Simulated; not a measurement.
Crystals of one space group, with the same sites and like axis ratios (P6/mmm), relaxed and computed with DFT-PBE with PAW potentials.

```
crystal  a (Å)  V (Å³/atom)  B₀ by P(V) fit (GPa)  ΔH_f (eV/atom)  spin order, net moment (μB/atom)
-------  -----  -----------  --------------------  --------------  --------------------------------
TiSi     5.456        18.18                   110           -0.19                not spin-polarised
VSi      5.107        15.63                   148           -0.22                  moments vanished
FeSi         …            …                     …               …                                 …
NbSi     5.580        19.32                   139           -0.09                not spin-polarised
SiMo     5.348        17.36                   171            0.00                not spin-polarised
TaSi     5.575        19.17                   151           -0.04                not spin-polarised
SiW      5.365        17.53                   188            0.16                not spin-polarised
```

Q: What belongs in the gaps?

A: 
- FeSi, a (Å): 4.832
- FeSi, V (Å³/atom): 13.04
- FeSi, B₀ by P(V) fit (GPa): 177
- FeSi, ΔH_f (eV/atom): -0.32
- FeSi, spin order, net moment (μB/atom): antiferromagnetic; net 0.00

Spin orders computed, not proven ground states: FeSi, P6/mmm (Fe on 3f, Si on 1a, Si on 2d) antiferromagnetic. Constructed cells (a structure type filled with these elements, in neither database checked): TiSi, P6/mmm (Ti on 3f, Si on 1a, Si on 2d); VSi, P6/mmm (V on 3f, Si on 1a, Si on 2d); FeSi, P6/mmm (Fe on 3f, Si on 1a, Si on 2d); NbSi, P6/mmm (Nb on 3f, Si on 1a, Si on 2d); SiMo, P6/mmm (Mo on 3f, Si on 1a, Si on 2d); TaSi, P6/mmm (Ta on 3f, Si on 1a, Si on 2d); SiW, P6/mmm (W on 3f, Si on 1a, Si on 2d). Began spin-polarised and lost the moments: VSi, P6/mmm (V on 3f, Si on 1a, Si on 2d). All cells were relaxed under the symmetry of their starts (and spin orders); stability against distortions was not tested throughout. Cells of antiferromagnets are given as chemical subcells. Rows with no word on spin ran without spin polarisation. Spin–orbit coupling is left out wherever it is not named.

Potentials: the later of the program's two PAW sets.

Formation energies count from the lowest solids of the elements computed at the same level, not from gases.
